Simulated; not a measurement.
How far is this In4Te3 from the hull?

Theory: DFT PBE, scalar-relativistic, plane waves, PAW. All cells share a 420 eV cutoff and Γ-centred k meshes spaced about 0.3 Å⁻¹ or finer (0.25 for metals, 2π included). No spin polarisation.

Energies over the elements count from the elements' standard structures at the same level, with no fitted energy shifts.

These are static total energies at zero pressure. The k mesh leaves some 4 meV/atom of noise in the energy of each metallic cell. These runs have no spin–orbit coupling, which can matter for Te. The reference form of Te is held partly by dispersion forces, which this level lacks.

The competitors are the elements and 6 reference phases of this chemical system (from databases or known types: In2Te3, In2Te5, In3Te4, In4Te3, In7Te10, InTe), relaxed at the same level; other known phases may be missing.

The candidate was reached from: a cell proposed by chemical analogy.

Space group R-3m:H (No. 166). a = 4.424 Å, b = 4.424 Å, c = 39.269 Å, α = 90.00°, β = 90.00°, γ = 120.00°
```tsv
atom	site	symmetry	x	y	z
In	6c	3m	0.3333	0.6667	0.9535
In	6c	3m	0.3333	0.6667	0.8077
Te	3a	-3m	0.0000	0.0000	0.0000
Te	6c	3m	0.6667	0.3333	0.7635
```

Q: Is it stable, and against what?

A: Not the lowest form: another structure of the same formula lies lower. Its formation energy is -0.264 eV/atom. The lowest competing phase at this composition is this:

```csv
phase,space group,source,share of atoms,ΔE_f (eV/atom)
In4Te3,Pnnm (No. 58),Materials Project,1.0000,-0.286
```

The candidate lies 22 meV/atom above this phase. The candidate matches no cell in the subsets of the Crystallography Open Database and the Materials Project at hand. That margin is within the range where metastable phases are often made. Phonons aren't part of this comparison.
